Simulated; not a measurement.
An input for a plane-wave PAW code:

```yaml
crystal:
  lattice:
    - [3.5638065729, 0.0, 0.0]
    - [0.0, 3.5638065729, 0.0]
    - [0.0, 0.0, 3.5638065729]
  atoms:
    - { symbol: Cm, position: [0.0, 0.0, 0.0], spin: 7.49 }
    - { symbol: Zn, position: [0.5, 0.5, 0.5] }
basis:
  ecutwfc: 420
  ecutrho_ratio: 4
kpoints:
  mp_grid: { grid: [10, 10, 10] }
hamiltonian:
  xc: pbesol
scf:
  occupations: { method: gaussian, width: 0.05 }
output:
  forces: true
  stress: true
  eigenvalues: true
  populations: true
magnetization:
  spin_polarized: true
```

This is a trial structure made by placing the elements on a prototype's sites, so it needn't be the stable form.

Problem. Before reading the output: what should come out?

Solution. Pressure -2.4 GPa, gap on the mesh zero (metallic), site spin moments Cm 6.78 μB (PBEsol, scalar-relativistic).

Output, machine lines left out:

```
Pseudopotentials: kind: paw
Pseudopotential: Cm, paw, valence charge 18, recommended cutoff 420 eV (normal), Cm.paw
Pseudopotential: Zn, paw, valence charge 12, recommended cutoff 420 eV (normal), Zn.paw
Crystal: 2 atoms, lattice volume = 45.263 Å³
Basis set: ecut = 420 eV, 895 PW (Γ), exchange–correlation on 48×48×48 points (8 copies of the dense FFT grid, shifted against one another)
Bands: 23, of which v1, the nominal top of the filled ones, is band 15 counted from 1 (14 counted from 0)
Symmetry: 48 space group operations
Space group: Pm-3m (ITA 221), of the structure as read, at distance tolerance 3.6e-5 Å
Magnetic group: BNS 221.92 (UNI 1594), of the structure as read, at distance tolerance 3.6e-5 Å
k-points: 56 of 1000
Initial density: superposition of atomic densities (chi_scale 0.1, normalization cell)
Starting moments: Σ|m| = 7.49 μB on 1 of 2 sites
Initial wavefunctions: pseudopotential atomic-orbital guess
Functional: x = pbesol(κ = 0.804, μ = 0.12346), c = pbesol(β = 0.046)
```

```
SCF iter   1: F=—  HF=-19275.387034 eV  |F-HF|=—  |Δ(HF+E_count)|=         —  Δρ=2.68e-2 (↑2.52e-2 ↓2.68e-2)  dr2=9.61e-1  dr2_m=1.75e-2  M=7.307 μB ∫|m|=7.329 μB
Mixer restart at iter 1: flushing history
SCF iter   2: F=—  HF=-19275.199593 eV  |F-HF|=—  |Δ(HF+E_count)|=   1.87e-1  Δρ=1.13e-2 (↑1.13e-2 ↓1.05e-2)  dr2=2.04e-1  dr2_m=8.03e-3  M=7.281 μB ∫|m|=7.313 μB
SCF iter   3: F=—  HF=-19275.153598 eV  |F-HF|=—  |Δ(HF+E_count)|=   4.60e-2  Δρ=6.54e-3 (↑6.49e-3 ↓6.54e-3)  dr2=8.08e-2  dr2_m=2.39e-3  M=7.262 μB ∫|m|=7.304 μB
SCF iter   4: F=—  HF=-19275.125452 eV  |F-HF|=—  |Δ(HF+E_count)|=   2.81e-2  Δρ=2.25e-3 (↑2.25e-3 ↓1.95e-3)  dr2=3.51e-3  dr2_m=1.42e-4  M=7.219 μB ∫|m|=7.280 μB
SCF iter   5: F=—  HF=-19275.130215 eV  |F-HF|=—  |Δ(HF+E_count)|=   4.76e-3  Δρ=9.63e-4 (↑7.90e-4 ↓9.63e-4)  dr2=6.35e-4  dr2_m=5.09e-5  M=7.186 μB ∫|m|=7.253 μB
SCF iter   6: F=—  HF=-19275.130869 eV  |F-HF|=—  |Δ(HF+E_count)|=   6.54e-4  Δρ=4.55e-4 (↑4.01e-4 ↓4.55e-4)  dr2=4.56e-5  dr2_m=6.22e-5  M=7.169 μB ∫|m|=7.239 μB
SCF iter   7: F=—  HF=-19275.130979 eV  |F-HF|=—  |Δ(HF+E_count)|=   1.10e-4  Δρ=2.29e-4 (↑1.18e-4 ↓2.29e-4)  dr2=4.34e-5  dr2_m=4.59e-6  M=7.160 μB ∫|m|=7.232 μB
SCF iter   8: F=—  HF=-19275.131011 eV  |F-HF|=—  |Δ(HF+E_count)|=   3.20e-5  Δρ=3.40e-5 (↑2.88e-5 ↓3.40e-5)  dr2=9.13e-7  dr2_m=2.01e-7  M=7.155 μB ∫|m|=7.227 μB
SCF iter   9: F=—  HF=-19275.131011 eV  |F-HF|=—  |Δ(HF+E_count)|=   1.25e-7  Δρ=1.12e-5 (↑1.08e-5 ↓1.12e-5)  dr2=1.33e-7  dr2_m=1.08e-9  M=7.155 μB ∫|m|=7.227 μB
SCF iter  10: F=—  HF=-19275.131011 eV  |F-HF|=—  |Δ(HF+E_count)|=   1.00e-8  Δρ=2.78e-6 (↑2.52e-6 ↓2.78e-6)  dr2=8.76e-9  dr2_m=7.06e-11  M=7.155 μB ∫|m|=7.227 μB
SCF iter  11: F=-19275.131011 eV  HF=-19275.131011 eV  |F-HF|=4.84e-10  |Δ(HF+E_count)|=   2.01e-9  Δρ=8.98e-7 (↑6.14e-7 ↓8.98e-7)  dr2=1.04e-9  dr2_m=1.76e-11  M=7.155 μB ∫|m|=7.227 μB
```

```
SCF 1 converged in 11 iterations: F = -19275.131011 eV  dr2 = 1.04e-9
SCF converged after 11 iterations
Magnetization: 7.1547 μB (18.5774 up, 11.4226 down)
Absolute magnetization: 7.2266 μB (∫|ρ↑−ρ↓|, with the PAW one-centre terms)
Per-site moments (μB) at R_I (Å): [(6.78231, 1.27312), (-0.01104, 1.27312)]
Free energy (F): -19275.131011 eV
E sigma→0 (E₀):  -19275.129825 eV
Entropy (-TS):   -0.002374 eV (-1.187 meV/atom)
Fermi energy:    13.838187 eV
--- Per-component energies (eV) ---
  E_band       = 89.294981
  E_kinetic    = 489.568757
  E_local      = -3265.032482  (includes V_loc(G=0)·N_el)
  E_nonlocal   = 1393.923853
  E_hartree    = 1291.844210
  E_xc         = -311.733030
  E_vxc        = -245.797351  (∫ρ·V_xc dr)
  E_paw        = -15492.241051  (= ΣΔE_a)
  E_vpaw       = -867.054685  (= ΣTr[D̂ρ^β])
  E_aug_tail   = -0.000393  (compensation charges beyond the density's cutoff)
  E_ewald      = -3382.507495
  E_core_change = 1.048994  (= ΣΔE_core)
  E_smearing   = -0.002374  (= −TS)
--- Forces (eV/Å), atoms counted from 1 ---
  atom   1  Cm     0.00000000     0.00000000     0.00000000
  atom   2  Zn     0.00000000     0.00000000     0.00000000
--- Stress (GPa, compression-positive) ---
       -2.390110       0.000000       0.000000
        0.000000      -2.390110       0.000000
        0.000000       0.000000      -2.390110
  P = ⅓ Tr σ = -2.3901 GPa (-23.901 kbar)
--- Löwdin populations: 2 sites ---
  site symbol       q [e]    m [muB]
     0     Cm     18.8636     7.2304
     1     Zn     10.9029    -0.0319
```

Without a U the 5f levels of Cm lie too near the Fermi level, so their share of the states there, and what hangs on it, is overstated. For elements this heavy, spin–orbit coupling would shift levels and gaps; it isn't included here. Site moments are of spin, integrated over atomic spheres. Only parallel moments were tried, so the real magnetic order may be another.

The PBEsol single point behind this (2 atoms in its input) took 5.6 s of wall time on 4 threads (processor not recorded). The program was a development build.
